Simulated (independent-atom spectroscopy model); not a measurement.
Simulated without chemical shifts from Dirac-Slater cross sections, dipole angular factors and TPP-2M paths; analyser transmission is flat. The TPP-2M gap parameter is set to 0, which shortens the paths if the solid is an insulator. Listed are full shells bound by more than 14 eV, with kinetic energy above 150 eV and area above 1 % of the strongest (a doublet is listed only if both partners pass the cuts on binding and kinetic energy, and then whole if its stronger partner passes 1 %); Auger lines and the 2s levels of N, O and F are left out, and shallow levels are bands in real solids. Conditions: photon energy 1486.7 eV, 54.7° between source and analyser; density 6.78 g/cm³.

Question: Which composition gives this spectrum?

```csv
binding energy (eV),relative intensity
14.8,2.7
17.0,1.4
20.1,3.5
21.6,1.8
23.8,12.0
26.9,8.4
30.3,1.4
38.9,2.0
52.7,11.1
89.9,22.6
91.3,4.9
92.6,15.7
92.6,9.3
119.0,3.5
134.2,19.0
136.0,13.1
157.0,86.9
159.3,3.6
162.3,68.1
178.6,17.0
192.0,8.3
253.5,6.7
270.0,25.9
280.3,13.3
358.7,10.6
440.1,71.1
464.0,47.4
532.0,86.0
678.8,28.7
706.8,44.4
719.9,22.7
780.5,100.0
795.7,68.1
805.2,8.1
844.6,16.9
939.0,6.6
1063.0,33.1
1137.0,13.4
1293.0,6.8
```

In this model the signal per atom, relative to the largest, is 1.00 for the peak at 780.5, 0.259 for the peak at 270.0, 0.869 for the peak at 157.0, 0.444 for the peak at 706.8, 0.143 for the peak at 532.0.

A. BaSrFeBiO₆
B. BaSr₆Fe₃Bi₃O₁₆
C. Ba₂SrFe₂Bi₃O₆
D. Ba₂Sr₂Fe₂Bi₃O₆

Answer: A. Assignments: 14.8 Ba 5p3/2, 17.0 Ba 5p1/2, 20.1 Sr 4p3/2, 21.6 Sr 4p1/2, 23.8 Bi 5d5/2, 26.9 Bi 5d3/2, 30.3 Ba 5s, 38.9 Sr 4s, 52.7 Fe 3p, 89.9 Ba 4d5/2, 91.3 Fe 3s, 92.6 Ba 4d3/2, 92.6 Bi 5p3/2, 119.0 Bi 5p1/2, 134.2 Sr 3d5/2, 136.0 Sr 3d3/2, 157.0 Bi 4f7/2, 159.3 Bi 5s, 162.3 Bi 4f5/2, 178.6 Ba 4p3/2, 192.0 Ba 4p1/2, 253.5 Ba 4s, 270.0 Sr 3p3/2, 280.3 Sr 3p1/2, 358.7 Sr 3s, 440.1 Bi 4d5/2, 464.0 Bi 4d3/2, 532.0 O 1s, 678.8 Bi 4p3/2, 706.8 Fe 2p3/2, 719.9 Fe 2p1/2, 780.5 Ba 3d5/2, 795.7 Ba 3d3/2, 805.2 Bi 4p1/2, 844.6 Fe 2s, 939.0 Bi 4s, 1063.0 Ba 3p3/2, 1137.0 Ba 3p1/2, 1293.0 Ba 3s. Intensity over signal per atom gives Ba 100.0/1.00 ≈ 100, Sr 25.9/0.259 ≈ 100, Bi 86.9/0.869 ≈ 100, Fe 44.4/0.444 ≈ 100, O 86.0/0.143 ≈ 600, in the ratio 1 : 1 : 1 : 1 : 6.
